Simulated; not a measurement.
InAgSe2 (chalcopyrite)

```yaml
crystal:
  lattice:
    - [-3.07503, 3.07503, 5.93850]
    - [3.07503, -3.07503, 5.93850]
    - [3.07503, 3.07503, -5.93850]
  atoms:
    - { symbol: Ag, position: [0.00000, 0.00000, 0.00000] }
    - { symbol: Ag, position: [0.75000, 0.25000, 0.50000] }
    - { symbol: In, position: [0.50000, 0.50000, 0.00000] }
    - { symbol: In, position: [0.25000, 0.75000, 0.50000] }
    - { symbol: Se, position: [0.37500, 0.38176, 0.50676] }
    - { symbol: Se, position: [0.87500, 0.86824, 0.49324] }
    - { symbol: Se, position: [0.13176, 0.62500, 0.00676] }
    - { symbol: Se, position: [0.61824, 0.12500, 0.99324] }
```

The volume is varied about the relaxed value V₀ at fixed cell shape. The atoms relax within the cell's symmetry.

All values below come from r2SCAN (plane waves to 500 eV, PAW, scalar-relativistic). k mesh 8×8×8 (Γ-centred), Fermi-Dirac smearing 0.05 eV. Energies are smeared free energies. Stress and pressure are positive under compression. With the shape held, the modulus is that of even scaling; a crystal free to change shape is softer. InAgSe2 was relaxed with its symmetry unable to fall. Relaxed InAgSe2 has the space group of a phase filed in the COD or a table of measured cells, and wasn't matched to it further. ΔE is measured from the relaxed starting cell.

```json
[
 {"V (Å³/atom)": "25.269", "ΔE (meV/atom)": "withheld"},
 {"V (Å³/atom)": "25.971", "ΔE (meV/atom)": "29.5"},
 {"V (Å³/atom)": "26.673", "ΔE (meV/atom)": "12.4"},
 {"V (Å³/atom)": "27.375", "ΔE (meV/atom)": "3.0"},
 {"V (Å³/atom)": "28.077", "ΔE (meV/atom)": "0.0"},
 {"V (Å³/atom)": "28.779", "ΔE (meV/atom)": "2.6"},
 {"V (Å³/atom)": "29.480", "ΔE (meV/atom)": "10.1"},
 {"V (Å³/atom)": "30.182", "ΔE (meV/atom)": "21.6"},
 {"V (Å³/atom)": "30.884", "ΔE (meV/atom)": "36.7"}
]
```

**Question.** Fit a third-order Birch-Murnaghan form (E₀, V₀, B₀, B₀′ free) to the given rows and predict ΔE at V = 25.269.

**Answer.** Least squares on the 8 given rows: ΔE = E₀ + (9V₀B₀/16)·y²·[2 + (B₀′ − 4)y], y = (V₀/V)^(2/3) − 1, with V₀ = 28.079 Å³/atom, B₀ = 50.93 GPa (160.2 GPa = 1 eV/Å³; the term in eV is multiplied by 1000), B₀′ = 5.10, E₀ = 0.00 meV/atom; root-mean-square residual 0.03 meV/atom. At 25.269 the fit gives 55.4 meV/atom; the calculation gives 55.3 meV/atom, so the extrapolation is off by 0.1 (+0.2 %). For the pressure the fit gives 7.03 GPa against the computed 6.99 GPa.

(Under strain, the slope of the energy per volume gives the stress and its curvature an elastic modulus.)
